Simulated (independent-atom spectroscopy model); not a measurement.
X-ray reflectivity of CeO₂ / InP / SrTiO₃

Simulated: specular X-ray reflectivity by Parratt recursion with Névot-Croce roughness and Henke factors; no beam divergence or background; θ is the grazing angle of incidence, not 2θ. Photon energy 8047.8 eV; layers from the top.

```tsv
layer	density (g/cm³)	thickness (nm)	roughness of its top (nm)
CeO₂	7.18	2.23	0.74
InP	4.66	10.4	0.74
SrTiO₃	5.12	substrate	0.19
```

```
θ (°)  log₁₀ R
  0.1    -0.04
 0.15    -0.06
  0.2    -0.09
 0.25    -0.14
  0.3    -0.33
 0.35    -1.11
  0.4    -1.22
 0.45    -1.44
  0.5    -1.73
 0.55    -1.99
  0.6    -2.13
 0.65    -2.20
  0.7    -2.27
 0.75    -2.40
  0.8    -2.59
 0.85    -2.80
  0.9    -2.97
 0.95    -3.05
    1    -3.10
 1.05    -3.18
  1.1    -3.32
 1.15    -3.52
  1.2    -3.77
 1.25    -3.98
  1.3    -4.07
 1.35    -4.09
  1.4    -4.15
 1.45    -4.29
  1.5    -4.55
 1.55    -4.94
  1.6    -5.32
 1.65    -5.32
  1.7    -5.19
 1.75    -5.18
  1.8    -5.33
 1.85    -5.69
  1.9    -6.47
 1.95    -7.35
    2    -6.24
 2.05    -5.97
  2.1    -5.97
 2.15    -6.18
  2.2    -6.64
 2.25    -7.40
  2.3    -6.92
 2.35    -6.53
  2.4    -6.41
 2.45    -6.46
  2.5    -6.68
 2.55    -7.03
  2.6    -7.31
 2.65    -7.13
  2.7    -6.92
 2.75    -6.85
  2.8    -6.89
 2.85    -7.03
  2.9    -7.21
 2.95    -7.34
    3    -7.33
 3.05    -7.27
```

The reflectivity stays below one half from 0.3° on. Away from its ends the grid shows 5 minima deeper than 0.02 in log₁₀ R, and log₁₀ R is -7.3 at 3.05°.
